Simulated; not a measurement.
The calculation used an electronic-structure code, DFT PBE, scalar-relativistic, plane waves, PAW. Settings: cutoff 420 eV, Γ-centred meshes spaced at most about 0.3 Å⁻¹, and about 0.25 Å⁻¹ or finer for metals (2π included), Gaussian smearing. No spin polarisation.

These are static total energies at zero pressure.

Question: Order these relaxed structures of GaS3 by energy, lowest first, with the energy over the lowest of them.
A. Space group P6_3/mmc (No. 194), hexagonal, a = 7.133 Å, c = 3.360 Å. Ga has 6 S at 2.49 Å; around S lie 2 Ga at 2.49 Å and 4 S at 2.83 Å.
B. Space group P6/mmm (No. 191), hexagonal, a = 5.196 Å, c = 5.462 Å. Around Ga lie 6 S at 2.60 Å; S is surrounded by 2 Ga at 2.60 Å and 4 S at 2.60 Å.
C. Space group P1 (No. 1), triclinic, a = 5.426 Å, b = 5.435 Å, c = 7.691 Å, α = 101.4°, β = 92.2°, γ = 99.0°. Ga on its first site is surrounded by 2 S at 2.26–2.28 Å and 2 S at 2.41–2.42 Å; Ga on its second site has 2 S at 2.26–2.27 Å and 2 S at 2.43–2.44 Å; S on its first site has 1 S at 2.07 Å and 1 Ga at 2.26 Å; around S on its second site lie 2 Ga at 2.27–2.28 Å; 4 more sites not described.
D. Space group R-3c (No. 167), trigonal, a = 5.217 Å, c = 19.356 Å. Ga has 6 S at 2.51 Å; S has 2 S at 2.46 Å and 2 Ga at 2.51 Å.

Answer: C (0 meV/atom), D (471 meV/atom), A (560 meV/atom), B (817 meV/atom). Counting S atoms around Ga (those within 1.25 times the shortest such distance or 1.15 times the sum of covalent radii): C has Ga 4; D has Ga 6; A has Ga 6; B has Ga 6. C holds S–S units of three or more atoms (shortest 2.07 Å) (bonds between like non-metal atoms; other contacts aren't counted). Origin: A, B and D, invented; C, invented, then shaken at random and relaxed again.

Weakly bound directions are ill-defined at this level, which has no dispersion term (P1, P6_3/mmc, P6/mmm), and this can change margins and order among such cells. In P6/mmm an odd number of electrons in the primitive cell allows no gap without spin; a larger cell or a magnetic state could open one. Cells relaxed within their symmetry can be saddle points. Some types were kept out of the candidates beforehand, so the set may lack a known form.
